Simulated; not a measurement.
Formation energies at 0 K from plane-wave PAW r²SCAN, against the elements in the same set-up, with no fitted corrections:

| phase | ΔH_f (eV/atom) |
|---|---|
| InBi, zinc blende (hypothetical) | -0.085 |
| In2Bi, P6_3/mmc (In on 2a, In on 2d, Bi on 2c) | 0.029 |
| In5Bi3, I4/mcm (In on 4c, In on 16l, Bi on 4a, Bi on 8h) | 0.037 |

Question: Is In5Bi3, I4/mcm (In on 4c, In on 16l, Bi on 4a, Bi on 8h) stable against these phases and the elements?

Answer: The lowest competing mixture is 0.75 InBi + 0.25 In (fractions of atoms) at -0.064 eV/atom, so it lies 100 meV/atom above it and is unstable at this level. Experiment disagrees: In5Bi3 and In2Bi are known compounds, and InBi is tetragonal (PbO type), not zinc blende. The full set behind this holds at least three quarters of the ordered compounds of these elements in the selection from the Crystallography Open Database that was checked; others could change the result.

The tetragonal form of InBi is not in the table. All cells were relaxed under the symmetry of their starts (and spin orders); stability against distortions was not tested throughout. Scalar-relativistic: spin–orbit coupling is off unless named, which matters more the heavier the elements.

Potentials: the later of the program's two PAW sets.

Formation energies count from the lowest solids of the elements computed at the same level, not from gases.
